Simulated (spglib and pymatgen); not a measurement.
YGe: one structure

An unreduced description of a crystal follows.

```cif
data_Ge2Y2
_chemical_formula_sum 'Ge2 Y2'
_space_group_name_H-M_alt 'P 1'
_space_group_IT_number 1
_cell_length_a 5.77393
_cell_length_b 5.77393
_cell_length_c 5.82917
_cell_angle_alpha 74.189
_cell_angle_beta 105.811
_cell_angle_gamma 43.536
loop_
_space_group_symop_operation_xyz
  'x, y, z'
loop_
_atom_site_label
_atom_site_type_symbol
_atom_site_fract_x
_atom_site_fract_y
_atom_site_fract_z
_atom_site_occupancy
Ge1 Ge 0.52945 0.89549 0.92497 1
Ge2 Ge 0.86069 0.22673 0.42497 1
Y1 Y 0.58368 0.94972 0.42497 1
Y2 Y 0.80646 0.17250 0.92497 1
```

Question: Reduce this cell to its standard setting and name the space group.

Answer: Orthorhombic, point group mmm, Pearson symbol oS8; the primitive cell holds 4 atoms. Sites, in one of the equivalent choices of origin:

Space group Cmcm (No. 63); a = 4.283 Å, b = 10.724 Å, c = 3.955 Å, α = β = γ = 90.00°

```json
[
 {"atom": "Y", "site": "4c", "symmetry": "m2m", "x": "0.0000", "y": "0.1386", "z": "0.7500"},
 {"atom": "Ge", "site": "4c", "symmetry": "m2m", "x": "0.0000", "y": "0.5844", "z": "0.2500"}
]
```

Structure: Materials Project mp-9971, relaxed with DFT. Analysis: spglib and pymatgen, 0.01 Å.
